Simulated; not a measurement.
A starting guess for BeTe:

```
CELL_PARAMETERS angstrom
      0.00000     2.62376     2.62376
      2.62376     0.00000     2.62376
      2.62376     2.62376     0.00000
ATOMIC_POSITIONS crystal
  Be 0.00000 0.00000 0.00000
  Te 0.50000 0.50000 0.50000
```

Question: What pressure does PBE (plane waves, PAW) find here?

Answer: 4.8 GPa.

Question: Cell and atoms are relaxed under the start's symmetry. What changes?

Answer: The volume grows by 6.4 % and the energy changes by -16 meV/atom; space group Fm-3m. Structure at the end of this first relaxation, on a coarse k-mesh:
```
CELL_PARAMETERS angstrom
      0.00000     2.67857     2.67857
      2.67857     0.00000     2.67857
      2.67857     2.67857     0.00000
ATOMIC_POSITIONS crystal
  Be 0.00000 0.00000 0.00000
  Te 0.50000 0.50000 0.50000
```

The start of the workflow was typed in or built on a structure type; neither database checked (COD, Materials Project) lists it. COD files the formula under space group No. 216, so this cell is another polymorph or a model. Whether it is the stable phase at ambient conditions was not checked. Symmetry was held in the PBE relaxation; whether a distortion lowers the energy is not shown. Its formation energy is positive at this level, so the cell may be metastable or incomplete. Scalar-relativistic: spin–orbit coupling is off unless named, which matters more the heavier the elements.

Potentials: the earlier of the program's two PAW sets.
